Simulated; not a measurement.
GaIr3N (anti-perovskite, Pm-3m) at seven volumes, PBEsol in a plane-wave PAW code, scaled uniformly. One row is withheld.

| V (Å³/atom) | P (GPa) |
|---|---|
| 12.057 | 32.35 |
| 12.454 | 19.63 |
| 12.852 | 8.95 |
| 13.249 | 0.00 |
| 13.647 | -7.50 |
| 14.044 | ? |
| 14.442 | -18.97 |

Question: Fit the shown pressures and predict the withheld one.

Answer: Third-order Birch–Murnaghan: P = (3/2)B₀(x^(7/2) − x^(5/2))[1 + (3/4)(B′ − 4)(x − 1)] with x = (V₀/V)^(2/3). Least squares on the six rows gives V₀ = 13.250 Å³/atom, B₀ = 272.0 GPa, B′ = 4.91. At V = 14.044, x = 0.9619 and P = -13.73 GPa. The run itself gave -13.76 GPa.

The start of the workflow was typed in or built on a structure type; neither database checked (COD, Materials Project) lists it. Whether it is the stable phase at ambient conditions was not checked. Symmetry was held in the PBEsol relaxation. At this level the phase is dynamically unstable (imaginary phonons). The workflow began spin-polarised and lost its moments. The volume moved by 17 % from the start of the relaxation. Its formation energy is positive at this level, so the cell may be metastable or incomplete. Scalar-relativistic: spin–orbit coupling is off unless named, which matters more the heavier the elements.

Potentials: the earlier of the program's two PAW sets. The files were generated under PBE; for other functionals the program regenerates the frozen cores, and for LDA and PBEsol the local potential too.
